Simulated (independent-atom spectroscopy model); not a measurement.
Electron backscattering and penetration of LuMnGe₂

Material: LuMnGe₂, density 9.202 g/cm³ (from a DFT-relaxed cell). Monte Carlo simulation with 6000 electron tracks, free-atom Dirac elastic cross sections and the Joy-Luo stopping power; no straggling, secondaries or channelling.

Beam tilt 70° from the normal.

| beam (keV) | backscatter coefficient | mean exit energy / beam energy | depth holding 99 % of tracks (nm) | median deposition depth (nm) | radius holding 90 % of exits (nm) |
| --- | --- | --- | --- | --- | --- |
| 3 | 0.62 | 0.78 | 49 | 10 | 31 |
| 10 | 0.62 | 0.82 | 300 | 72 | 180 |
| 50 | 0.64 | 0.85 | 4200 | 1100 | 2200 |

Run: 1.4 s of CPU time on 1 thread of Intel(R) Xeon(R) Processor @ 2.60GHz (shared host), peak memory 0.87 GiB.
